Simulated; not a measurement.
hypothetical Zr (diamond)

```yaml
crystal:
  lattice:
    - [0.00000, 6.27825, 6.27825]
    - [3.13913, 3.13913, 6.27825]
    - [3.13913, 3.13913, 0.00000]
  atoms:
    - { symbol: Zr, position: [0.00000, 0.25000, 0.25000] }
    - { symbol: Zr, position: [0.50000, 0.25000, 0.25000] }
    - { symbol: Zr, position: [0.00000, 0.00000, 0.00000] }
    - { symbol: Zr, position: [0.50000, 0.00000, 0.00000] }
```

The atoms are displaced by Q × the pattern below (from a DFPT mode at X = (0.5, 0.5, 0.0), largest move 1; Q in Å), at fixed cell. It is one choice among 2 degenerate patterns. (q is in reciprocal vectors of the primitive cell; the cell shown is doubled to hold the pattern.)

```json
[
 {"atom": "Zr1", "x": "0.000", "y": "1.000", "z": "0.000"},
 {"atom": "Zr2", "x": "0.000", "y": "-1.000", "z": "0.000"},
 {"atom": "Zr3", "x": "1.000", "y": "0.000", "z": "0.000"},
 {"atom": "Zr4", "x": "-1.000", "y": "0.000", "z": "0.000"}
]
```

These are PBE (plane waves to 420 eV, PAW, scalar-relativistic) values and carry that method's errors. k mesh 13×13×13 (Γ-centred), Fermi-Dirac smearing 0.05 eV. The energy includes the smearing's −TS. With partly filled bands, energies and forces of such displacements shift with the k mesh and the smearing. Zr is run without spin polarisation. Zr was placed on the diamond prototype; in this space group it isn't among the measured cells at hand, so it is a hypothetical phase, unless it forms under other conditions; at ambient conditions Zr is hcp (space group No. 194), and at high temperature bcc (No. 229). Zr was relaxed with its symmetry unable to fall. The zero of ΔE is the undisplaced structure. The last digit holds for this mesh only.

```json
[
 {"Q (Å)": "-0.660", "ΔE (meV/cell)": "-4003.7"},
 {"Q (Å)": "-0.550", "ΔE (meV/cell)": "-3176.1"},
 {"Q (Å)": "-0.440", "ΔE (meV/cell)": "-2289.2"},
 {"Q (Å)": "-0.330", "ΔE (meV/cell)": "-1431.3"},
 {"Q (Å)": "-0.220", "ΔE (meV/cell)": "withheld"},
 {"Q (Å)": "-0.110", "ΔE (meV/cell)": "-185.2"},
 {"Q (Å)": "0.000", "ΔE (meV/cell)": "0.0"},
 {"Q (Å)": "0.110", "ΔE (meV/cell)": "-185.2"},
 {"Q (Å)": "0.220", "ΔE (meV/cell)": "withheld"},
 {"Q (Å)": "0.330", "ΔE (meV/cell)": "-1431.3"},
 {"Q (Å)": "0.440", "ΔE (meV/cell)": "-2289.2"},
 {"Q (Å)": "0.550", "ΔE (meV/cell)": "-3176.1"},
 {"Q (Å)": "0.660", "ΔE (meV/cell)": "-4003.7"}
]
```

Question: Fit an even polynomial form (powers 2, 4, 6) to the given rows and predict ΔE at Q = 0.220.

Answer: Least squares on the 11 given rows: ΔE = (-14980)·Q² + (18400)·Q⁴ + (-11750)·Q⁶, in meV/cell with Q in Å; root-mean-square residual 4.42 meV/cell. At 0.220 the fit gives -683.3 meV/cell; the calculation gives -696.0 meV/cell, so the interpolation is off by 12.7 (1.8 %, too shallow). The quadratic term alone would give -725.0 meV/cell: it is negative, as the undisplaced cell is unstable along this move.

(A displaced cell: forces are minus the slopes of the energy, force constants its curvatures, and phonons follow from these.)
